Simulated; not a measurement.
LaN:
Space group Pnma (No. 62); a = 10.633 Å, b = 3.760 Å, c = 3.757 Å, α = β = γ = 90.00°

| atom | site | symmetry | x | y | z |
|---|---|---|---|---|---|
| La | 4c | .m. | 0.1237 | 0.2500 | 0.2606 |
| N | 4c | .m. | 0.3800 | 0.2500 | 0.2254 |

Relaxed at zero pressure with PBE in a plane-wave PAW code.

The volume is raised by 6 % and shape and atoms relax at that volume. What pressure results, and how do the axes share the change?

-5.1 GPa; a 1.6 %, b 2.0 %, c 2.3 %; the energy rises by 20 meV/atom.

The gap sampled on the k-mesh is 0.26 eV before. And after?

0.63 eV.

Give the new structure.


Space group Pnma (No. 62); a = 10.8010 Å, b = 3.8356 Å, c = 3.8426 Å, α = β = γ = 90.00°

```
atom  site  symmetry       x       y       z
----  ----  --------  ------  ------  ------
La      4c       .m.  0.1221  0.2500  0.2720
N       4c       .m.  0.3829  0.2500  0.2041
```

The phase is kept; no other phase was compared at this pressure.

The start of the workflow was typed in or built on a structure type; neither database checked (COD, Materials Project) lists it. COD files the formula under space group No. 225, so this cell is another polymorph or a model. Whether it is the stable phase at ambient conditions was not checked. The cell was relaxed with PBE under the symmetry of its start; whether a distortion lowers the energy is not shown. Scalar-relativistic: spin–orbit coupling is off unless named, which matters more the heavier the elements.

Potentials: the earlier of the program's two PAW sets.
